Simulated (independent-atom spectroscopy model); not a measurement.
**X-ray fluorescence of Sr₂H₆Os**

Material: Sr₂H₆Os, density 5.567 g/cm³ (from a DFT-relaxed cell). Calculated with the Sherman equation for a thick sample under monochromatic light: primary fluorescence only, ideal detector. Only a fixed set of main lines is modelled (Kα, Kβ; from Sc Lℓ, Lη, Lα, Lβ1-4,6,15, Lγ1-3; from Gd Mα and Mβ, which are rough), and Siegbahn partners within 80 eV are merged at their weighted mean. Lines under 1 keV or 0.3 % are left out.

Conditions: 20.216 keV photons, incidence 60°, take-off 40° from the surface.

| energy (keV) | assignment | relative intensity | depth (μm) |
| --- | --- | --- | --- |
| 1.806 | Sr Lα1,2 | 0.48 | 1.1 |
| 1.909 | Os Mα1,2 | 0.57 | 1.2 |
| 7.822 | Os Lℓ | 0.83 | 5.6 |
| 8.904 | Os Lα1,2 | 22.1 | 7.2 |
| 9.336 | Os Lη | 0.40 | 7.9 |
| 10.176 | Os Lβ4 | 2.2 | 9.1 |
| 10.217 | Os Lβ6 | 0.33 | 9.1 |
| 10.354 | Os Lβ1 | 17.6 | 9.3 |
| 10.511 | Os Lβ3 | 2.8 | 9.6 |
| 10.596 | Os Lβ2,15 | 5.4 | 9.7 |
| 12.096 | Os Lγ1 | 2.8 | 7.8 |
| 12.466 | Os Lγ2,3 | 0.95 | 6.9 |
| 14.142 | Sr Kα1,2 | 100.0 | 7.9 |
| 15.832 | Sr Kβ1,3 | 19.0 | 9.5 |
| 16.085 | Sr Kβ2 | 2.5 | 9.7 |

The depth is the 1/e sampling depth of each line in this geometry.

Problem. How do the shares of the listed intensity compare with the atomic fractions?

Solution. Sr: 68.6 % of the intensity, 22.2 % of the atoms; Os: 31.4 % of the intensity, 11.1 % of the atoms. Excitation, fluorescence yield and absorption in the matrix differ from line to line. No peak is listed for H (not excited, outside the range or under the cut).
